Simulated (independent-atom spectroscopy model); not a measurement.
## X-ray reflectivity of HfN / ZnO / La₂O₃ / CeO₂ / Si

Model calculation of the specular X-ray reflectivity by Parratt recursion with Névot-Croce roughness and Henke factors; no beam divergence or background; θ is the grazing angle of incidence, not 2θ. Photon energy 6930.3 eV; layers from the top.

| layer | density (g/cm³) | thickness (nm) | roughness of its top (nm) |
| --- | --- | --- | --- |
| HfN | 13.01 | 22.6 | 0.86 |
| ZnO | 5.44 | 8.89 | 0.78 |
| La₂O₃ | 5.84 | 44.8 | 0.33 |
| CeO₂ | 7.16 | 14.9 | 0.1 |
| Si | 2.33 | substrate | 0.87 |

(θ (°), log₁₀ R): (0.060, -0.01), (0.070, -0.01), (0.080, -0.01), (0.090, -0.01), (0.100, -0.02), (0.110, -0.02), (0.120, -0.02), (0.130, -0.02), (0.140, -0.02), (0.150, -0.02), (0.160, -0.03), (0.170, -0.03), (0.180, -0.03), (0.190, -0.03), (0.200, -0.03), (0.210, -0.04), (0.220, -0.04), (0.230, -0.04), (0.240, -0.04), (0.250, -0.04), (0.260, -0.05), (0.270, -0.05), (0.280, -0.05), (0.290, -0.05), (0.300, -0.06), (0.310, -0.06), (0.320, -0.06), (0.330, -0.07), (0.340, -0.07), (0.350, -0.07), (0.360, -0.08), (0.370, -0.08), (0.380, -0.09), (0.390, -0.09), (0.400, -0.10), (0.410, -0.10), (0.420, -0.11), (0.430, -0.11), (0.440, -0.12), (0.450, -0.13)

Away from its ends the grid shows no minima deeper than 0.02 in log₁₀ R, and log₁₀ R is -0.1 at 0.45°.
